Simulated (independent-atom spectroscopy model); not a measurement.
## Microprobe k-ratios of Na₆Ge₂Se₇

Material: Na₆Ge₂Se₇, density 3.512 g/cm³ (from a DFT-relaxed cell). Simulated microprobe data: single-scattering Monte Carlo (8000 tracks, Dirac elastic cross sections, Joy-Luo stopping), k-ratios against notional pure-element standards, absorption on the way out, no fluorescence or Coster-Kronig feeding. H to Be give no line.

Beam 5 keV at normal incidence, take-off angle 40°.

```
 line  mass share (%)  k-ratio  k / mass fraction  escaping fraction  mean depth (nm)
Na Kα            16.5    0.200               1.21               0.92               81
Ge Lα            17.4    0.163               0.94               0.91               79
Se Lα            66.1    0.590               0.89               0.91               77
```

Run: 0.20 s of CPU time on 1 thread of Intel(R) Xeon(R) Processor @ 2.60GHz (shared host), peak memory 0.87 GiB. The time includes the standards where they had not yet been cached.
